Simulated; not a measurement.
InAs (wurtzite), relaxed and computed with several functionals (plane waves, PAW).

| functional | a (Å) | c (Å) | V (Å³/atom) | gap (eV) | B₀ by P(V) fit (GPa) |
|---|---|---|---|---|---|
| r²SCAN | 4.310 | 7.083 | 28.49 | 0.14 | 56.9 |
| LDA | 4.250 | 6.989 | 27.33 | none | 59.8 |
| PBEsol | 4.294 | 7.056 | 28.17 | none | 55.4 |

Not the usual ambient phase: InAs, wurtzite. All cells were relaxed under the symmetry of their starts (and spin orders); stability against distortions was not tested throughout. Spin–orbit coupling is left out wherever it is not named.

Potentials: the later of the program's two PAW sets.

The program is a plane-wave DFT code.
